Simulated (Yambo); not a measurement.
**K$_{2}$SiF$_{6}$: lowest vertical excitons**

```
K2SiF6
1.0
    0.00000     3.99091     3.99091
    3.99091     0.00000     3.99091
    3.99091     3.99091     0.00000
F Si K
6 1 2
Direct
  0.78708   0.21292   0.78708
  0.21292   0.78708   0.21292
  0.78708   0.21292   0.21292
  0.21292   0.78708   0.78708
  0.78708   0.78708   0.21292
  0.21292   0.21292   0.78708
  0.00000   0.00000   0.00000
  0.75000   0.75000   0.75000
  0.25000   0.25000   0.25000
```

The geometry is that of Materials Project entry mp-3042, symmetrised and not relaxed again.

BSE in Yambo on LDA (Quantum ESPRESSO, PseudoDojo norm-conserving, 84 Ry, no spin-orbit coupling) bands: 4×4×4 mesh, 17 valence and 7 conduction bands, static screening with 77 bands and a 3 Ry block, scissor 4.70 eV, Tamm-Dancoff; field along x.

| state | energy (eV) | states within 2 meV | relative strength | class | main transitions |
|---|---|---|---|---|---|
| 1 | 10.41 | 3 | < 0.01 | dark | several band pairs |
| 2 | 11.15 | 3 | < 0.01 | weak | several band pairs |
| 3 | 11.16 | 3 | 1.00 | strong | several band pairs |
| 4 | 11.41 | 3 | < 0.01 | dark | several band pairs |
| 5 | 11.72 | 1 | < 0.01 | dark | VB → CB (95 %) |
| 6 | 11.75 | 2 | < 0.01 | dark | several band pairs |
| 7 | 11.79 | 3 | < 0.01 | dark | several band pairs |
| 8 | 11.80 | 3 | < 0.01 | dark | several band pairs |

These are vertical excitations (zero momentum). The direct quasiparticle gap on this mesh is 12.15 eV; counted from there, state 1 is bound by 1.74 eV. Convergence with the mesh was not shown.

Spin singlets only. Strengths are relative to the strongest of the lowest states of this run; strong means a line over 3 % of the spectrum's maximum, dark under 0.03 %. Absolute energies carry the error of the G0W0 scissor, whose convergence isn't established.
